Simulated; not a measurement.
Input, command and steps of a relaxation.

```yaml
crystal:
  lattice:
    - [1.7638838897, -10.6005092536, 0.0]
    - [1.7638838897, 10.6005092536, 0.0]
    - [0.0, 0.0, 3.6248503073]
  atoms:
    - { symbol: Pb, position: [0.8779513651, 0.1220486349, 0.75] }
    - { symbol: Pb, position: [0.1220486349, 0.8779513651, 0.25] }
    - { symbol: Si, position: [0.5347944729, 0.4652055271, 0.75] }
    - { symbol: Si, position: [0.4652055271, 0.5347944729, 0.25] }
    - { symbol: Si, position: [0.2489875765, 0.7510124235, 0.75] }
    - { symbol: Si, position: [0.7510124235, 0.2489875765, 0.25] }
basis:
  ecutwfc: 420
kpoints:
  mp_grid: { grid: [10, 10, 10] }
hamiltonian:
  xc: pbe
scf:
  occupations: { method: gaussian, width: 0.1 }
output:
  forces: true
  stress: true
  eigenvalues: true
relax:
  adjacent_minimum: "off"
  f_tol: 0.01
  max_steps: 60
  cell: { stress_tol: 0.1 }
```

```bash
dft run input.yaml --threads 2 --pin off --max-ram 5120MiB --backend cpu --events-out ev --progress --plain --runs-dir out
```

Method: DFT PBE, scalar-relativistic, plane waves, PAW.

Of 5 frames 4 are shown, positions in Å and forces in eV/Å; the SCF threshold varies from step to step. Steps run on the plane waves of an earlier cell, with a Pulay correction in the pressure. The basis is chosen afresh for the last frame, the zero of the energies, and at times for earlier ones too; energy and pressure can step there, also at an unchanged geometry. Where two frames share a geometry here, they differ by under 2 meV/atom and 0.3 GPa.

```xyz
6
Lattice="1.7639 -10.6005 0.0000 1.7639 10.6005 0.0000 0.0000 0.0000 3.6248" Properties=species:S:1:pos:R:3:forces:R:3 pbc="T T T" step=1 free_energy_over_end_meV_per_atom=0.73 pressure_GPa=-0.19
Pb    1.7639   -8.0130    2.7186    0.0000    0.0771    0.0000
Pb    1.7639    8.0130    0.9062    0.0000   -0.0771    0.0000
Si    1.7639   -0.7377    2.7186    0.0000   -0.0190    0.0000
Si    1.7639    0.7377    0.9062    0.0000    0.0190    0.0000
Si    1.7639    5.3217    2.7186    0.0000   -0.0099    0.0000
Si    1.7639   -5.3217    0.9062    0.0000    0.0099    0.0000
6
Lattice="1.7626 -10.5265 0.0000 1.7626 10.5265 0.0000 0.0000 0.0000 3.6306" Properties=species:S:1:pos:R:3:forces:R:3 pbc="T T T" step=2 free_energy_over_end_meV_per_atom=0.10 pressure_GPa=0.12
Pb    1.7626   -7.9369    2.7229    0.0000    0.0025    0.0000
Pb    1.7626    7.9369    0.9076    0.0000   -0.0025    0.0000
Si    1.7626   -0.7373    2.7229    0.0000    0.0037    0.0000
Si    1.7626    0.7373    0.9076    0.0000   -0.0037    0.0000
Si    1.7626    5.2834    2.7229    0.0000   -0.0158    0.0000
Si    1.7626   -5.2834    0.9076    0.0000    0.0158    0.0000
6
Lattice="1.7669 -10.5141 0.0000 1.7669 10.5141 0.0000 0.0000 0.0000 3.6325" Properties=species:S:1:pos:R:3:forces:R:3 pbc="T T T" step=3 free_energy_over_end_meV_per_atom=0.03 pressure_GPa=0.02
Pb    1.7669   -7.9262    2.7243    0.0000   -0.0027    0.0000
Pb    1.7669    7.9262    0.9081    0.0000    0.0027    0.0000
Si    1.7669   -0.7369    2.7243    0.0000    0.0005    0.0000
Si    1.7669    0.7369    0.9081    0.0000   -0.0005    0.0000
Si    1.7669    5.2739    2.7243    0.0000   -0.0157    0.0000
Si    1.7669   -5.2739    0.9081    0.0000    0.0157    0.0000
6
Lattice="1.7699 -10.4969 0.0000 1.7699 10.4969 0.0000 0.0000 0.0000 3.6344" Properties=species:S:1:pos:R:3:forces:R:3 pbc="T T T" step=5 free_energy_over_end_meV_per_atom=0.00 pressure_GPa=-0.01
Pb    1.7699   -7.9135    2.7258    0.0000   -0.0026    0.0000
Pb    1.7699    7.9135    0.9086    0.0000    0.0026    0.0000
Si    1.7699   -0.7363    2.7258    0.0000   -0.0041    0.0000
Si    1.7699    0.7363    0.9086    0.0000    0.0041    0.0000
Si    1.7699    5.2570    2.7258    0.0000   -0.0099    0.0000
Si    1.7699   -5.2570    0.9086    0.0000    0.0099    0.0000
```

Time: 2.2 min on 2 threads of Arm Neoverse V1, on a shared host, peak memory 0.79 GiB.

Spin–orbit coupling is left out, which can shift energies with elements as heavy as these.